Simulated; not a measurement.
Question: Each is relaxed and computed with an electronic-structure code at the PBEsol level (PAW). Which is the only one with a gap?
(A) SrGe2Au2, I4/mmm (Sr on 2a, Ge on 4e, Au on 4d)
(B) SrTiO3, cubic perovskite
(C) TiSi, Pnma (Ti on 4c, Si on 4c)
(D) TiC, rock salt

Answer: B, SrTiO3, cubic perovskite. SrTiO3: gap 1.85 eV (indirect); SrGe2Au2: metal; TiSi: metal; TiC: metal. Standing as an ambient phase not checked: SrGe2Au2, I4/mmm (Sr on 2a, Ge on 4e, Au on 4d); TiSi, Pnma (Ti on 4c, Si on 4c). All cells were relaxed under the symmetry of their starts (and spin orders); stability against distortions was not tested throughout. Rows with no word on spin ran without spin polarisation. Spin–orbit coupling is left out wherever it is not named.

Potentials: the later of the program's two PAW sets.
